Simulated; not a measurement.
The relaxed structure here is a generated cell of Ir: the first start was made by placing the elements on the sites of a structure type, and the end was not matched to a known phase here, so it may be hypothetical. Known forms of Ir include space group No. 225.

One stationary structure of Ir. Method: PBEsol (plane waves to 420 eV, PAW, scalar-relativistic).

```xyz
6
Lattice="-2.4017 3.5083 2.5984 2.4017 -3.5083 2.5984 2.4017 3.5083 -2.5984" Properties=species:S:1:pos:R:3 pbc="T T T"
Ir     0.0000     0.0000     3.8976
Ir     0.0000     0.0000     1.2992
Ir     1.9721     1.2196     0.0000
Ir     0.4296     4.7279     0.0000
Ir     1.9721    -1.2196     2.5984
Ir     0.4296     2.2887     2.5984
```

### Question
Find the space group and the Wyckoff positions (tolerance 0.01 Å).

### Answer
Space group Ibam (No. 72); a = 4.8034 Å, b = 7.0165 Å, c = 5.1968 Å, α = 90.00°, β = 90.00°, γ = 90.00°

```csv
atom,site,symmetry,x,y,z
Ir,4a,222,0.0000,0.0000,0.2500
Ir,8j,..m,0.4106,0.1738,0.0000
```

### Question
Give the shortest distances between elements (the closest pairs, up to four, under 3.6 Å).

### Answer
Ir–Ir 2.59 Å.

```json
{
 "volume_per_atom": "14.60 Å³",
 "band_gap": "zero (metallic)",
 "Density of states at the Fermi level": "about 0.90 states/eV/atom (0.05 eV Fermi–Dirac broadening, 13×13×13 k-mesh)"
}
```

No spin polarisation in the result.

The run could not lose the symmetry of its start, so the end can be a saddle point.

It was reached from a disturbed copy of a P6/mmm (No. 191) cell, against which it lies -0.10 eV/atom.
